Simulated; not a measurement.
TePt (Pmma) was relaxed and computed twice (plane waves, PAW), once with PBE and once with PBEsol.

|  | run 1 | run 2 |
|---|---|---|
| cell | a = 3.611 Å, b = 3.537 Å, c = 7.856 Å, α = β = γ = 90.00° | a = 3.6010 Å, b = 3.4937 Å, c = 7.2360 Å, α = β = γ = 90.00° |
| ΔH_f (eV/atom) | -0.07 | -0.05 |

Problem. Which run used which functional?

Solution. Run 1 is PBE, run 2 is PBEsol.

Typed or built starts, not in the databases checked: TePt, Pmma (Pt on 2e, Te on 2f). All cells were relaxed under the symmetry of their starts (and spin orders); stability against distortions was not tested throughout. Rows with no word on spin ran without spin polarisation. Scalar-relativistic: spin–orbit coupling is off unless named, which matters more the heavier the elements.

Potentials: the later of the program's two PAW sets.

The program is a plane-wave DFT code.

Formation energies count from the lowest solids of the elements computed at the same level, not from gases.
